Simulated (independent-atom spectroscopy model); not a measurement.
## X-ray reflectivity of LiF / InP

Calculated: specular X-ray reflectivity by Parratt recursion with Névot-Croce roughness and Henke factors; no beam divergence or background; θ is the grazing angle of incidence, not 2θ. Photon energy 10000 eV; layers from the top.

| layer | density (g/cm³) | thickness (nm) | roughness of its top (nm) |
| --- | --- | --- | --- |
| LiF | 2.63 | 3.64 | 0.5 |
| InP | 4.81 | substrate | 0.22 |

(θ (°), log₁₀ R): (0.100, -0.01), (0.150, -0.02), (0.200, -0.05), (0.250, -0.55), (0.300, -1.41), (0.350, -2.01), (0.400, -2.57), (0.450, -3.19), (0.500, -4.07), (0.550, -5.06), (0.600, -4.15), (0.650, -3.83), (0.700, -3.68), (0.750, -3.62), (0.800, -3.61), (0.850, -3.64), (0.900, -3.69), (0.950, -3.76), (1.000, -3.86), (1.050, -3.97), (1.100, -4.10), (1.150, -4.26), (1.200, -4.44), (1.250, -4.65), (1.300, -4.90), (1.350, -5.20), (1.400, -5.57), (1.450, -5.98), (1.500, -6.17), (1.550, -5.98), (1.600, -5.75), (1.650, -5.60), (1.700, -5.50), (1.750, -5.45), (1.800, -5.43), (1.850, -5.44), (1.900, -5.47), (1.950, -5.52), (2.000, -5.59), (2.050, -5.68), (2.100, -5.78), (2.150, -5.90), (2.200, -6.02), (2.250, -6.16), (2.300, -6.29), (2.350, -6.40), (2.400, -6.49), (2.450, -6.55), (2.500, -6.58), (2.550, -6.60), (2.600, -6.60), (2.650, -6.60), (2.700, -6.61), (2.750, -6.63), (2.800, -6.66), (2.850, -6.69), (2.900, -6.74), (2.950, -6.79), (3.000, -6.85), (3.050, -6.91)

The reflectivity stays below one half from 0.25° on. Away from its ends the grid shows 2 minima deeper than 0.02 in log₁₀ R, and log₁₀ R is -6.9 at 3.05°.
